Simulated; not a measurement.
A generated cell, in the space group of a known form (sites not compared), of ScGa3: Pm-3m (No. 221), cP4, Cu3Au type; a = 4.073 Å, b = 4.073 Å, c = 4.073 Å, α = 90.00°, β = 90.00°, γ = 90.00°; Ga 3c (0.000, 0.500, 0.500); Sc 1a (0.000, 0.000, 0.000). Computed with r2SCAN (plane waves to 500 eV, PAW, scalar-relativistic). Element references, the lowest calculated here: Sc (P6₃/mmc), Ga (Cmce).

Total energies (eV/atom, σ → 0; comparable only within this code, potentials and settings):

```csv
phase,E (eV/atom)
ScGa3 (Pm-3m),-3378.369
Sc (P6₃/mmc),-2140.571
Ga (Cmce),-3790.269
```

**Question.** What is the formation energy of this Pm-3m form of ScGa3 from the elements?

**Answer.** E_f = -3378.369 − [1 × (-2140.571) + 3 × (-3790.269)] / 4 = -0.52 eV/atom (-2.1 eV per formula unit).

A lower structure of this composition may exist.

Static energies, no anion corrections, no zero-point energy. Values are rounded to 0.01 eV/atom. Not shown to be the ambient phase of their composition (a lower form may be missing, and a cell relaxed within its start's symmetry can be a saddle point): ScGa3 (Pm-3m). The compounds carry no spin polarisation.
